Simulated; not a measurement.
AlN (rock salt, Fm-3m), the unnamed program at the PBEsol level (PAW): ε∞ = 5.17, cell volume 16.55 Å³. Infrared-active transverse modes:

```json
[
 {"ω_TO (cm⁻¹)": "463.0", "oscillator strength S_xx (e²/amu)": "0.9564"}
]
```

Compute the static dielectric constant.

Each mode adds (4.921e7/V) S/ω²: 13.27. So ε0 = 18.4.

What LO frequency does the Lyddane–Sachs–Teller relation give?

ω_LO = ω_TO √(ε0/ε∞) = 874 cm⁻¹.

This is a known high-pressure phase of the composition, computed here at zero pressure and temperature. The cell was relaxed with PBEsol under the symmetry of its start; phonons on a q-mesh show no instability.

Potentials: the later of the program's two PAW sets.
